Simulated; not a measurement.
CdTe:
Space group Fm-3m (No. 225); a = b = c = 6.0847 Å, α = β = γ = 90.00°

```csv
atom,site,symmetry,x,y,z
Cd,4a,m-3m,0.0000,0.0000,0.0000
Te,4b,m-3m,0.5000,0.5000,0.5000
```
(The calculation used a cell of 2 atoms; values per cell refer to that cell.)

Relaxed with r²SCAN.

Decompose the optical modes at the zone centre into irreducible representations, and say which are infrared and Raman allowed.

Point group m-3m: Γ_opt = T1u. Infrared: T1u. Raman: none.

Assign frequencies (DFPT, DFT-r²SCAN with PAW potentials).

T1u 70 cm⁻¹.

This is a known high-pressure phase of the composition, computed here at zero pressure and temperature. The cell was relaxed with r²SCAN under the symmetry of its start; of distortions, only those at the zone centre were tested. As this level gives no gap, phonon frequencies hold no LO–TO term and depend on the k-mesh and smearing (Fermi–Dirac, 0.1 eV here). Scalar-relativistic: spin–orbit coupling is off unless named, which matters more the heavier the elements.

Potentials: the earlier of the program's two PAW sets.
